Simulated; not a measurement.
**Energy against volume for GeSe (GeS type, space group Pnma)**

GeSe (GeS type, space group Pnma)

```
GeSe
1.0
   10.96653     0.00000     0.00000
    0.00000     3.79805     0.00000
    0.00000     0.00000     4.54632
Ge Se
4 4
Direct
  0.12446   0.25000   0.11589
  0.37554   0.75000   0.61589
  0.87554   0.75000   0.88411
  0.62446   0.25000   0.38411
  0.85174   0.25000   0.51083
  0.64826   0.75000   0.01083
  0.14826   0.75000   0.48917
  0.35174   0.25000   0.98917
```

The volume is varied about the relaxed value V₀ at fixed cell shape. The atoms relax within the cell's symmetry.

These are r2SCAN+rVV10 (plane waves to 500 eV, PAW, scalar-relativistic) values and carry that method's errors. k mesh 3×9×7 (Γ-centred), Fermi-Dirac smearing 0.05 eV. E stands for the smeared free energy. Compression counts positive. With the shape held, the modulus is that of even scaling; a crystal free to change shape is softer. GeSe was relaxed with its symmetry unable to fall. The zero of ΔE is the relaxed starting cell.

```csv
V (Å³/cell),ΔE (kJ/mol of atoms),P (GPa)
178.00,0.94,2.37
180.84,0.51,1.69
183.68,0.22,1.07
186.52,0.05,0.53
189.36,0.00,0.00
192.20,0.05,-0.47
195.04,0.20,-0.89
197.88,0.43,-1.27
200.72,0.73,-1.62
```

Read from the data:

```yaml
pressure_at_the_smallest_volume: 2.37 GPa
energy_cost_of_the_largest_compression: 9.8 meV/atom
energy_cost_of_the_largest_expansion: 7.6 meV/atom
Bulk modulus at fixed cell shape B₀ (third-order Birch-Murnaghan fit): 32.3 GPa
Pressure derivative B₀′ (fit): 5.4
equilibrium_volume_of_the_fit: 23.67 Å³/atom
Pressure for 5 % compression (fit): 1.9 GPa
```

The 9 points together took very roughly 27 core-minutes.

(A scan under strain: stresses follow from slopes of the energy per volume, elastic moduli from its curvatures.)
